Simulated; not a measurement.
Input file for the program:

Input:
```yaml
crystal:
  lattice:
    - [-1.8543916821, 1.8543916821, 1.8576960288]
    - [1.8543916821, -1.8543916821, 1.8576960288]
    - [1.8543916821, 1.8543916821, -1.8576960288]
  atoms:
    - { symbol: Hg, position: [0.5, 0.5, 0.0] }
kpoints:
  mp_grid: { grid: [15, 15, 15] }
hamiltonian:
  xc: r2scan
  dispersion: d4
  pseudopotentials: { kind: paw }
scf:
  occupations: { method: gaussian, width: 0.1 }
relax:
  f_tol: 0.01
  max_steps: 60
  cell: { stress_tol: 0.008 }
output: { eigenvalues: true }
```

Output (shortened):

```
Pseudopotential: Hg, paw, valence charge 20
Functional definition: r2SCAN
Crystal: 1 atoms, lattice volume = 25.553 Å³
Basis set: ecut = 500 eV, 627 PW (Γ), exchange–correlation on 96×96×96 points (64 copies of the dense FFT grid, shifted against one another)
Bands: 14, of which v1, the nominal top of the filled ones, is band 10 counted from 1 (9 counted from 0)
Symmetry: 16 space group operations
Space group: I4/mmm (ITA 139), of the structure as read, at distance tolerance 2.9e-5 Å
k-points: 288 of 3375
SCF 1 converged in 6 iterations: F = -13827.963774 eV  dr2 = 4.21e-8
relax step   1: F+E_penalty+E_count = -13827.96377375 eV  Δ(F+E_penalty+E_count) = +0.000e0 eV  max|allowed force component| = 0.000e0 eV/Å  Δτ_max = 0.0000 Å  P = +0.557 GPa  Ω = 25.553 Å³  (6 SCF iters, dr2 threshold 1.00e-7 eV, accepted)
Crystal: 1 atoms, lattice volume = 25.856 Å³
Basis set: ecut = 500 eV, 675 PW (Γ), exchange–correlation on 96×96×96 points (64 copies of the dense FFT grid, shifted against one another)
SCF 2 converged in 5 iterations: F = -13827.964448 eV  dr2 = 1.55e-8
relax step   2: F+E_penalty+E_count = -13827.96444837 eV  Δ(F+E_penalty+E_count) = -6.746e-4 eV  max|allowed force component| = 0.000e0 eV/Å  Δτ_max = 0.0000 Å  P = +0.274 GPa  Ω = 25.856 Å³  energy of the carried Pulay correction = -1.118e-4 eV  (5 SCF …
Crystal: 1 atoms, lattice volume = 26.158 Å³
SCF 3 converged in 7 iterations: F = -13827.964604 eV  dr2 = 2.61e-8
relax step   3: F+E_penalty+E_count = -13827.96460401 eV  Δ(F+E_penalty+E_count) = -1.556e-4 eV  max|allowed force component| = 0.000e0 eV/Å  Δτ_max = 0.0000 Å  P = +0.005 GPa  Ω = 26.158 Å³  energy of the carried Pulay correction = -2.218e-4 eV  (7 SCF …
Crystal: 1 atoms, lattice volume = 26.167 Å³
SCF 4 converged in 4 iterations: F = -13827.964605 eV  dr2 = 1.15e-10
relax step   4: F+E_penalty+E_count = -13827.96460533 eV  Δ(F+E_penalty+E_count) = -1.323e-6 eV  max|allowed force component| = 0.000e0 eV/Å  Δτ_max = 0.0000 Å  P = -0.005 GPa  Ω = 26.167 Å³  energy of the carried Pulay correction = -2.252e-4 eV  (4 SCF …
Crystal: 1 atoms, lattice volume = 26.167 Å³
SCF 5 converged in 4 iterations: F = -13827.964612 eV  dr2 = 2.11e-10
relax step   5: F+E_penalty+E_count = -13827.96461159 eV  Δ(F+E_penalty+E_count) = -6.257e-6 eV  max|allowed force component| = 0.000e0 eV/Å  Δτ_max = 0.0000 Å  P = -0.005 GPa  Ω = 26.167 Å³  energy of the carried Pulay correction = -2.250e-4 eV  (4 SCF …
Crystal: 1 atoms, lattice volume = 26.155 Å³
SCF 6 converged in 5 iterations: F = -13827.964682 eV  dr2 = 7.63e-10
relax step   6: F+E_penalty+E_count = -13827.96468212 eV  Δ(F+E_penalty+E_count) = -7.053e-5 eV  max|allowed force component| = 0.000e0 eV/Å  Δτ_max = 0.0000 Å  P = -0.011 GPa  Ω = 26.155 Å³  energy of the carried Pulay correction = -2.207e-4 eV  (5 SCF …
Crystal: 1 atoms, lattice volume = 26.097 Å³
Basis set: ecut = 500 eV, 643 PW (Γ), exchange–correlation on 96×96×96 points (64 copies of the dense FFT grid, shifted against one another)
SCF 7 converged in 10 iterations: F = -13827.964827 eV  dr2 = 4.48e-12
relax step   7: F+E_penalty+E_count = -13827.96482723 eV  Δ(F+E_penalty+E_count) = -1.451e-4 eV  max|allowed force component| = 0.000e0 eV/Å  Δτ_max = 0.0000 Å  P = -0.062 GPa  Ω = 26.097 Å³  energy of the carried Pulay correction = -1.996e-4 eV  (10 SCF …
Crystal: 1 atoms, lattice volume = 26.021 Å³
SCF 8 converged in 5 iterations: F = -13827.964870 eV  dr2 = 7.02e-10
relax step   8: F+E_penalty+E_count = -13827.96487039 eV  Δ(F+E_penalty+E_count) = -4.315e-5 eV  max|allowed force component| = 0.000e0 eV/Å  Δτ_max = 0.0000 Å  P = -0.005 GPa  Ω = 26.021 Å³  energy of the carried Pulay correction = -1.722e-4 eV  (5 SCF …
Crystal: 1 atoms, lattice volume = 25.996 Å³
SCF 9 converged in 10 iterations: F = -13827.964882 eV  dr2 = 1.49e-15
relax step   9: F+E_penalty+E_count = -13827.96488181 eV  Δ(F+E_penalty+E_count) = -1.143e-5 eV  max|allowed force component| = 0.000e0 eV/Å  Δτ_max = 0.0000 Å  P =  0.000 GPa  Ω = 25.996 Å³  energy of the carried Pulay correction = -1.631e-4 eV  (10 SCF iters, accepted)
Crystal: 1 atoms, lattice volume = 25.908 Å³
SCF 10 converged in 10 iterations: F = -13827.964932 eV  dr2 = 4.80e-14
relax step  10: F+E_penalty+E_count = -13827.96493165 eV  Δ(F+E_penalty+E_count) = -4.984e-5 eV  max|allowed force component| = 0.000e0 eV/Å  Δτ_max = 0.0000 Å  P = -0.006 GPa  Ω = 25.908 Å³  energy of the carried Pulay correction = -1.308e-4 eV  (10 SCF iters, accepted)
Crystal: 1 atoms, lattice volume = 25.571 Å³
Basis set: ecut = 500 eV, 635 PW (Γ), exchange–correlation on 96×96×96 points (64 copies of the dense FFT grid, shifted against one another)
SCF 11 converged in 9 iterations: F = -13827.965020 eV  dr2 = 2.73e-10
relax step  11: F+E_penalty+E_count = -13827.96501956 eV  Δ(F+E_penalty+E_count) = -8.791e-5 eV  max|allowed force component| = 0.000e0 eV/Å  Δτ_max = 0.0000 Å  P = +0.069 GPa  Ω = 25.571 Å³  energy of the carried Pulay correction = -6.593e-6 eV  (9 SCF …
Crystal: 1 atoms, lattice volume = 25.887 Å³
the search or the solves at the SCF's close seem to have found levels that the self-consistency loop had missed (the run counts 1) …
SCF 12 converged in 11 iterations: F = -13827.964947 eV  dr2 = 2.31e-14
relax step  12: F+E_penalty+E_count = -13827.96494672 eV  Δ(F+E_penalty+E_count) = -1.507e-5 eV  max|allowed force component| = 0.000e0 eV/Å  Δτ_max = 0.0000 Å  P = -0.006 GPa  Ω = 25.887 Å³  energy of the carried Pulay correction = -1.232e-4 eV  (11 SCF iters, accepted)
Crystal: 1 atoms, lattice volume = 25.780 Å³
SCF 13 converged in 7 iterations: F = -13827.965044 eV  dr2 = 4.45e-10
relax step  13: F+E_penalty+E_count = -13827.96504383 eV  Δ(F+E_penalty+E_count) = -9.711e-5 eV  max|allowed force component| = 0.000e0 eV/Å  Δτ_max = 0.0000 Å  P = +0.000 GPa  Ω = 25.780 Å³  energy of the carried Pulay correction = -8.396e-5 eV  (7 SCF …
Crystal: 1 atoms, lattice volume = 25.502 Å³
SCF 14 converged in 7 iterations: F = -13827.964985 eV  dr2 = 2.03e-9
relax step  14: F+E_penalty+E_count = -13827.96498476 eV  Δ(F+E_penalty+E_count) = +5.907e-5 eV  max|allowed force component| = 0.000e0 eV/Å  Δτ_max = 0.0000 Å  P = +0.135 GPa  Ω = 25.502 Å³  energy of the carried Pulay correction = +1.890e-5 eV  (7 SCF …
Crystal: 1 atoms, lattice volume = 25.756 Å³
Basis set: ecut = 500 eV, 651 PW (Γ), exchange–correlation on 96×96×96 points (64 copies of the dense FFT grid, shifted against one another)
the search or the solves at the SCF's close seem to have found levels that the self-consistency loop had missed (the run counts 1) …
SCF 15 converged in 10 iterations: F = -13827.965079 eV  dr2 = 3.48e-14
relax step  15: F+E_penalty+E_count = -13827.96507917 eV  Δ(F+E_penalty+E_count) = -3.534e-5 eV  max|allowed force component| = 0.000e0 eV/Å  Δτ_max = 0.0000 Å  P = -0.009 GPa  Ω = 25.756 Å³  energy of the carried Pulay correction = -7.487e-5 eV  (10 SCF iters, accepted)
Crystal: 1 atoms, lattice volume = 25.535 Å³
SCF 16 converged in 7 iterations: F = -13827.964859 eV  dr2 = 7.06e-10
relax step  16: F+E_penalty+E_count = -13827.96485885 eV  Δ(F+E_penalty+E_count) = +2.203e-4 eV  max|allowed force component| = 0.000e0 eV/Å  Δτ_max = 0.0000 Å  P = +0.098 GPa  Ω = 25.535 Å³  energy of the carried Pulay correction = +6.784e-6 eV  (7 SCF …
Crystal: 1 atoms, lattice volume = 25.743 Å³
SCF 17 converged in 11 iterations: F = -13827.965100 eV  dr2 = 1.37e-14
relax step  17: F+E_penalty+E_count = -13827.96509998 eV  Δ(F+E_penalty+E_count) = -2.080e-5 eV  max|allowed force component| = 0.000e0 eV/Å  Δτ_max = 0.0000 Å  P = -0.022 GPa  Ω = 25.743 Å³  energy of the carried Pulay correction = -7.039e-5 eV  (11 SCF iters, accepted)
Crystal: 1 atoms, lattice volume = 25.685 Å³
the search or the solves at the SCF's close seem to have found levels that the self-consistency loop had missed (the run counts 1) …
SCF 18 converged in 6 iterations: F = -13827.965127 eV  dr2 = 3.82e-10
relax step  18: F+E_penalty+E_count = -13827.96512749 eV  Δ(F+E_penalty+E_count) = -2.751e-5 eV  max|allowed force component| = 0.000e0 eV/Å  Δτ_max = 0.0000 Å  P = -0.003 GPa  Ω = 25.685 Å³  energy of the carried Pulay correction = -4.880e-5 eV  (6 SCF …
Crystal: 1 atoms, lattice volume = 25.700 Å³
SCF 19 converged in 5 iterations: F = -13827.965125 eV  dr2 = 9.90e-10
relax step  19: F+E_penalty+E_count = -13827.96512484 eV  Δ(F+E_penalty+E_count) = +2.645e-6 eV  max|allowed force component| = 0.000e0 eV/Å  Δτ_max = 0.0000 Å  P = -0.004 GPa  Ω = 25.700 Å³  energy of the carried Pulay correction = -5.454e-5 eV  (5 SCF …
Crystal: 1 atoms, lattice volume = 25.700 Å³
SCF 20 converged in 8 iterations: F = -13827.965307 eV  dr2 = 2.45e-13
relax step  20: F+E_penalty+E_count = -13827.96530722 eV  Δ(F+E_penalty+E_count) = -1.824e-4 eV  max|allowed force component| = 0.000e0 eV/Å  Δτ_max = 0.0000 Å  P =  0.000 GPa  Ω = 25.700 Å³  stress off target by 2.36e-2 GPa  SCF on the basis re-selected at …
Crystal: 1 atoms, lattice volume = 25.683 Å³
SCF 21 converged in 6 iterations: F = -13827.965321 eV  dr2 = 2.87e-10
relax step  21: F+E_penalty+E_count = -13827.96532081 eV  Δ(F+E_penalty+E_count) = -1.359e-5 eV  max|allowed force component| = 0.000e0 eV/Å  Δτ_max = 0.0000 Å  P = +0.000 GPa  Ω = 25.683 Å³  energy of the carried Pulay correction = +6.961e-6 eV  (6 SCF …
Crystal: 1 atoms, lattice volume = 25.683 Å³
SCF 22 converged in 6 iterations: F = -13827.965313 eV  dr2 = 5.20e-15
relax step  22: F+E_penalty+E_count = -13827.96531279 eV  Δ(F+E_penalty+E_count) = +8.024e-6 eV  max|allowed force component| = 0.000e0 eV/Å  Δτ_max = 0.0000 Å  P = +0.000 GPa  Ω = 25.683 Å³  stress off target by 1.02e-3 GPa  SCF on the basis re-selected at …
SCF converged after 6 iterations
Stability not checked: this state was not tested for a lower state beside it, because too few of the mixer's solves of this state at the end of the SCF gave a …
Free energy (F): -13827.965313 eV
Harris-Foulkes:  -13827.965313 eV  (|F-HF|=3.64e-12)
Internal energy: -13827.963883 eV  (E = F + TS)
E sigma→0 (E₀):  -13827.964598 eV
Entropy (-TS):   -0.001430 eV (-1.430 meV/atom)
Fermi energy:    13.163518 eV
--- Per-component energies (eV) ---
  E_band       = -436.224551
  E_kinetic    = 605.339857
  E_local      = -2631.172534  (includes V_loc(G=0)·N_el)
  E_nonlocal   = 74.028665
  E_hartree    = 1124.276953
  E_xc         = -208.491835
  E_vxc        = -290.290599  (∫ρ·V_xc dr)
  E_paw        = -9972.377101  (= ΣΔE_a)
  E_vpaw       = -462.885725  (= ΣTr[D̂ρ^β])
  E_aug_tail   = 0.000382  (compensation charges beyond the density's cutoff)
  E_vtau       = 20.201499  (kinetic-family band-sum trace: ∫τ·v_τ [+ j·A + Jᵃ·Aᵃ] dr)
  E_ewald      = -2819.276899
  E_disp       = -0.142443  (pairwise vdW)
  E_core_change = -0.148928  (= ΣΔE_core)
  E_smearing   = -0.001430  (= −TS)
  E_closure    = 0.000000  (closes the sum)
  Σ components = -13827.965313   (vs F -13827.965313, Δ=0.00e0)
--- Forces (eV/Å), atoms counted from 1 ---
  atom   1  Hg     0.00000000     0.00000000     0.00000000
  max |Σ_I F_I| component: 0.0 eV/Å
--- Stress (GPa, compression-positive) ---
        0.000039       0.000000       0.000000
        0.000000       0.000039       0.000000
        0.000000       0.000000       0.001015
  P = ⅓ Tr σ = 0.0004 GPa (0.004 kbar)
--- Band table (eV; the first three rows and the last of 288) ---
  k-point 0: bands = ["-103.8802", "-51.6973", "-51.6973", "-51.6969", "4.5602", "5.8253", "5.8253", "6.0045", "6.5282", "6.7156", "27.4857", "27.9619", "27.9619", "28.0953"]
  k-point 1: bands = ["-103.8802", "-51.6985", "-51.6974", "-51.6974", "4.6820", "5.8043", "5.8774", "6.0077", "6.5364", "6.6988", "27.4940", "27.5111", "27.6272", "27.7169"]
  k-point 2: bands = ["-103.8801", "-51.7018", "-51.6989", "-51.6974", "5.0200", "5.7457", "6.0283", "6.0358", "6.5601", "6.6630", "25.5663", "26.4073", "26.5283", "27.4490"]
  k-point 287: bands = ["-103.8786", "-51.7220", "-51.7181", "-51.7179", "5.3060", "5.3180", "7.0015", "7.0663", "7.0844", "15.2439", "16.1428", "17.8239", "17.8437", "23.1688"]
--- Relaxed structure (20 steps of the walk, 17 accepted, 2 SCFs on fresh bases) ---
  F+E_penalty+E_count = -13827.96531279 eV   max|allowed force component| = 0.000e0 eV/Å   (the final SCF, on the basis selected at the relaxed cell)
  cell:  # Å, volume = 25.6827 Å³
    - [-1.8105867959483424, 1.8105867959483424, 1.9585810648159578]
    - [1.8105867959483424, -1.8105867959483424, 1.9585810648159578]
    - [1.8105867959483424, 1.8105867959483424, -1.9585810648159578]
  atoms:
    - { symbol: Hg, position: [0.5, 0.5, 0.0] }
```

Cost: roughly 4 core-minutes on shared cores.

The first step of the workflow began from a Materials Project structure, measured or hypothetical; the Crystallography Open Database copy checked does not list it. It is not the usual solid phase (space group No. 166). The cell was relaxed with r²SCAN+D4 under the symmetry of its start; whether a distortion lowers the energy is not shown. The substance is a gas or liquid at ambient conditions. The pairwise dispersion correction was not fitted to metals. Spin–orbit coupling is left out wherever it is not named.

Potentials: the later of the program's two PAW sets.

The program is a plane-wave DFT code.
